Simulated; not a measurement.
B (diamond), relaxed and computed with several functionals (plane waves, PAW).

```json
[
 {"functional": "PBEsol", "a (Å)": "4.031", "B₀ by P(V) fit (GPa)": "183"},
 {"functional": "PBE", "a (Å)": "4.051", "B₀ by P(V) fit (GPa)": "177"},
 {"functional": "r²SCAN", "a (Å)": "4.053", "B₀ by P(V) fit (GPa)": "180"}
]
```

Typed or built starts, not in the databases checked: B, diamond. Boron in the diamond structure is a hypothetical crystal, not a known phase of boron. It is unstable with PBEsol and with r²SCAN; that PBE is not named here does not mean that it is stable with PBE. All cells were relaxed under the symmetry of their starts (and spin orders); stability against distortions was not tested throughout.

Potentials: the earlier of the program's two PAW sets. The files were generated under PBE; for other functionals the program regenerates the frozen cores, and for LDA and PBEsol the local potential too.

The program is a plane-wave DFT code.
